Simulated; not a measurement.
PbS (NiAs type, space group No. 194) at seven volumes, plane-wave PAW PBEsol, shape and atoms relaxed at each. One row is withheld.

```
V (Å³/atom)  P (GPa)
-----------  -------
23.704          6.21
24.485          3.84
25.267             ?
26.048          0.00
26.830         -1.56
27.611         -2.93
28.392         -4.09
```

Fit the shown pressures and predict the withheld one.

P = (3/2)B₀(x^(7/2) − x^(5/2))[1 + (3/4)(B′ − 4)(x − 1)] with x = (V₀/V)^(2/3). Least squares on the six rows gives V₀ = 26.046 Å³/atom, B₀ = 55.6 GPa, B′ = 3.63. At V = 25.267, x = 1.0204 and P = 1.78 GPa. The run itself gave 1.79 GPa.

Space group P6_3/mmc (NiAs type). The start of the workflow was typed in or built on a structure type; neither database checked (COD, Materials Project) lists it. It is not the phase usual at ambient conditions (space group No. 225). The PBEsol relaxation kept the symmetry of its start; of distortions, only those at the zone centre were tested, and some modes there are weakly imaginary. Scalar-relativistic: spin–orbit coupling is off unless named, which matters more the heavier the elements.

Potentials: the earlier of the program's two PAW sets. The files were generated under PBE; for other functionals the program regenerates the frozen cores, and for LDA and PBEsol the local potential too.
